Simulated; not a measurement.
Input:

ZnSiP2:
Space group I-42d (No. 122); a = b = 5.3773 Å, c = 10.4661 Å, α = β = γ = 90.00°

```
atom  site  symmetry       x       y       z
----  ----  --------  ------  ------  ------
Zn      4a      -4..  0.0000  0.0000  0.0000
Si      4b      -4..  0.0000  0.0000  0.5000
P       8d       .2.  0.2500  0.2332  0.3750
```
(The calculation used a cell of 8 atoms; values per cell refer to that cell.)

This is the r²SCAN-relaxed structure.

### Question
All from r²SCAN in a plane-wave PAW code, unless another level is named. Predict the electron effective mass.

### Answer
0.25, 0.25, 1.3 mₑ (principal values).

### Question
Next, the formation energy from the elements (no fitted shifts)?

### Answer
-0.40 eV/atom.

### Question
Next, the band gap?

### Answer
1.55 eV (direct).

### Question
Next, the hole effective mass?

### Answer
0.18, 0.38, 0.38 mₑ (principal values).

### Question
Next, the weight of the conduction-edge state by species (Voronoi cells)?

### Answer
P 38 %, Si 35 %, Zn 26 %.

### Question
Give the valence-band maximum.

### Answer
at Γ.

The cell was relaxed with r²SCAN under the symmetry of its start. The references are the lowest solids computed at this level, not always the standard phases.

Potentials: the later of the program's two PAW sets.
